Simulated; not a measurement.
TaTe (CsCl type), relaxed and computed with several functionals (plane waves, PAW).

```csv
functional,a (Å),ΔH_f (eV/atom),B₀ by P(V) fit (GPa)
r²SCAN,3.405,0.22,153
PBE,…,…,…
PBEsol,3.377,0.10,161
```

Task: Some entries are withheld; supply them.

Result: 
- PBE, a (Å): 3.419
- PBE, ΔH_f (eV/atom): 0.21
- PBE, B₀ by P(V) fit (GPa): 145

Typed or built starts, not in the databases checked: TaTe, CsCl type. All cells were relaxed under the symmetry of their starts (and spin orders); stability against distortions was not tested throughout. Rows with no word on spin ran without spin polarisation. Scalar-relativistic: spin–orbit coupling is off unless named, which matters more the heavier the elements.

Potentials: the earlier of the program's two PAW sets. The files were generated under PBE; for other functionals the program regenerates the frozen cores, and for LDA and PBEsol the local potential too.

The program is a plane-wave DFT code.

Formation energies count from the lowest solids of the elements computed at the same level, not from gases.
